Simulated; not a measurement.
MoCl₅:
```
CELL_PARAMETERS angstrom
     -6.09945     0.00000     0.00000
     -3.02064     2.68477     8.43881
     -2.88990     5.93878     0.00000
ATOMIC_POSITIONS crystal
  Mo 0.89698 0.71635 0.99658
  Mo 0.10302 0.28365 0.00342
  Cl 0.74936 0.45564 0.23715
  Cl 0.25064 0.54436 0.76285
  Cl 0.87361 0.35682 0.77440
  Cl 0.12639 0.64318 0.22560
  Cl 0.56447 0.84110 0.23462
  Cl 0.43553 0.15890 0.76538
  Cl 0.93726 0.06359 0.24515
  Cl 0.06274 0.93641 0.75485
  Cl 0.70156 0.73827 0.75903
  Cl 0.29844 0.26173 0.24097
```
The run started spin-polarised and ended ferromagnetic.

Relaxed with r²SCAN+D4. Special points in fractions of this cell's reciprocal vectors: Γ (0.000, 0.000, 0.000); X (0.500, 0.000, 0.000); Y (0.000, 0.500, 0.000); Z (0.000, 0.000, 0.500); R (0.500, 0.500, 0.500); T (0.000, 0.500, 0.500); U (0.500, 0.000, 0.500); V (0.500, 0.500, 0.000).

Question: List the band energies nearest the valence-band maximum at these points for plane-wave PAW r²SCAN+D4.

Answer: In eV from the valence-band maximum; about four levels below and three above (degenerate sets whole), none deeper than 8.9 eV; points with the same levels are listed once.

| k | below | above |
|---|---|---|
| Γ ↑ | -1.59 -1.56 -0.28 -0.23 | 0.24 0.30 0.66 0.66 |
| X ↑ | -1.70 -1.49 -0.22 -0.02 | 0.35 0.41 0.56 |
| Y ↑ | -1.59 -1.49 -0.25 -0.23 | 0.25 0.29 0.47 |
| Z ↑ | -1.67 -1.50 -0.25 -0.06 | 0.27 0.48 0.60 |
| R ↑ | -1.60 -1.57 -0.27 -0.20 | 0.38 0.45 0.64 |
| T ↑ | -1.62 -1.57 -0.22 -0.03 | 0.41 0.44 0.57 |
| U ↑ | -1.60 -1.55 -0.27 -0.24 | 0.28 0.53 0.59 |
| V ↑ | -1.54 -1.53 -0.24 -0.04 | 0.36 0.44 0.45 |
| Γ ↓ | -1.64 -1.62 -1.59 -1.56 | 0.74 0.76 1.12 1.12 |
| X ↓ | -1.76 -1.75 -1.71 -1.71 -1.51 | 0.82 0.90 0.97 |
| Y ↓ | -1.61 -1.59 -1.57 -1.50 | 0.73 0.78 0.98 |
| Z ↓ | -1.74 -1.73 -1.68 -1.52 | 0.74 0.98 1.07 |
| R ↓ | -1.65 -1.65 -1.62 -1.58 | 0.87 0.90 1.07 |
| T ↓ | -1.81 -1.71 -1.62 -1.55 | 0.87 0.88 1.07 |
| U ↓ | -1.71 -1.71 -1.67 -1.61 -1.57 | 0.76 0.96 1.01 |
| V ↓ | -1.80 -1.72 -1.56 -1.53 | 0.80 0.88 0.93 |

Space group P-1. The first step of the workflow began from a Materials Project structure, measured or hypothetical; the Crystallography Open Database files this formula in space group No. 2, but the cells were not matched. Whether it is the stable phase at ambient conditions was not checked. The cell was relaxed with r²SCAN+D4 under the symmetry of its start; its stability against distortions is not shown here. The final state is ferromagnetic, chosen from 2 collinear starts compared on coarse meshes (ties went to the first, and starts can fall back to one state), not a proven ground state. Other orbital occupations within this spin state were not tried. No Hubbard U is applied. Scalar-relativistic: spin–orbit coupling is off unless named, which matters more the heavier the elements.

Potentials: the later of the program's two PAW sets.
